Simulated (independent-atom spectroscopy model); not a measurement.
## Li₂TiGeO₅: X-ray fluorescence

Material: Li₂TiGeO₅, density 3.526 g/cm³ (from a DFT-relaxed cell). Calculated with the Sherman equation for a thick sample under monochromatic light: primary fluorescence only, ideal detector. Only a fixed set of main lines is modelled (Kα, Kβ; from Sc Lℓ, Lη, Lα, Lβ1-4,6,15, Lγ1-3; from Gd Mα and Mβ, which are rough), and Siegbahn partners within 80 eV are merged at their weighted mean. Lines under 1 keV or 0.3 % are left out.

Conditions: 30 keV photons, incidence 45°, take-off 45° from the surface.

```tsv
energy (keV)	assignment	relative intensity	depth (μm)
4.509	Ti Kα1,2	2.8	12
4.932	Ti Kβ1,3	0.46	15
9.876	Ge Kα1,2	100.0	43
10.980	Ge Kβ1,3	18.4	55
11.101	Ge Kβ2	0.41	56
```

The depth is the 1/e sampling depth of each line in this geometry.

Question: How do the shares of the listed intensity compare with the atomic fractions?

Answer: Ge: 97.4 % of the intensity, 11.1 % of the atoms; Ti: 2.6 % of the intensity, 11.1 % of the atoms. Excitation, fluorescence yield and absorption in the matrix differ from line to line. No peak is listed for Li, O (not excited, outside the range or under the cut).
